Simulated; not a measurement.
# How far is this GaCo3 from the hull?

Theory: DFT PBE, scalar-relativistic, plane waves, PAW. Settings: cutoff 420 eV, Γ-centred meshes spaced at most about 0.3 Å⁻¹, and about 0.25 Å⁻¹ or finer for metals (2π included), Gaussian smearing. Spin is collinear in cells that carry moments; the others ran without spin or lost their moments.

The zero of energy is the elements' standard structures at the same level; no fitted shifts are applied.

Temperature and zero-point effects are left out. Another magnetic order may lie lower.

The competitors are the elements and 4 reference phases of this chemical system (from databases or known types: Ga3Co, GaCo, GaCo3, GaCo4), relaxed at the same level; other known phases may be missing.

The candidate was reached from: random cell.

```
Ga Co
1.0
    -2.38462    2.38462    2.38462
     2.38462   -2.38462    2.38462
     2.38462    2.38462   -2.38462
Ga Co
1 3
Direct
  0.00000 0.00000 0.00000
  0.00000 0.50000 0.50000
  0.50000 0.00000 0.50000
  0.50000 0.50000 0.00000
```

The lowest competing mixture at this composition:

```
phase      space group             source  share of atoms  ΔE_f (eV/atom)
   Co                -            element          0.5000         -0.0005
 GaCo  Pm-3m (No. 221)  Materials Project          0.5000          -0.255
```

The lowest database cell of Co (-0.0005) lies slightly below the reference, hence the non-zero entry.

Q: What are the hull's energy here, the candidate's formation energy and its margin?

A: The hull lies at -0.128 eV/atom, the weighted sum of the last column. The candidate has 0.586 eV/atom, which is 0.71 eV/atom above it. The candidate matches no cell in the subsets of the Crystallography Open Database and the Materials Project at hand. The margin is far too high for a likely synthesis. It carries parallel moments up to 1.6 μB.
